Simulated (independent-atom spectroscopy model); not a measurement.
# X-ray reflectivity of MgF₂ / B₄C / LiNbO₃ / Rh / SrTiO₃

Calculated: specular X-ray reflectivity by Parratt recursion with Névot-Croce roughness and Henke factors; no beam divergence or background; θ is the grazing angle of incidence, not 2θ. Photon energy 10000 eV; layers from the top.

```tsv
layer	density (g/cm³)	thickness (nm)	roughness of its top (nm)
MgF₂	2.92	6.02	0.63
B₄C	2.4	12.1	0.33
LiNbO₃	4.28	41.1	0.48
Rh	12.36	40	0.93
SrTiO₃	5.12	substrate	0.69
```

(θ (°), log₁₀ R): (0.060, 0.00), (0.070, 0.00), (0.080, 0.00), (0.090, 0.00), (0.100, 0.00), (0.110, 0.00), (0.120, 0.00), (0.130, 0.00), (0.140, -0.01), (0.150, -0.01), (0.160, -0.01), (0.170, -0.01), (0.180, -0.01), (0.190, -0.02), (0.200, -0.04), (0.210, -0.11), (0.220, -0.20), (0.230, -0.19), (0.240, -0.43), (0.250, -0.41), (0.260, -0.17), (0.270, -0.36), (0.280, -0.64), (0.290, -0.23), (0.300, -0.21), (0.310, -0.33), (0.320, -0.38), (0.330, -0.28), (0.340, -0.27), (0.350, -0.33), (0.360, -0.34), (0.370, -0.33), (0.380, -0.44), (0.390, -0.80), (0.400, -0.94), (0.410, -0.84), (0.420, -0.99), (0.430, -1.03), (0.440, -1.24), (0.450, -1.72)

The reflectivity stays below one half from 0.35° on. Away from its ends the grid shows 4 minima deeper than 0.02 in log₁₀ R, and log₁₀ R is -1.7 at 0.45°. Above the critical angle this step would barely resolve the fastest fringes.
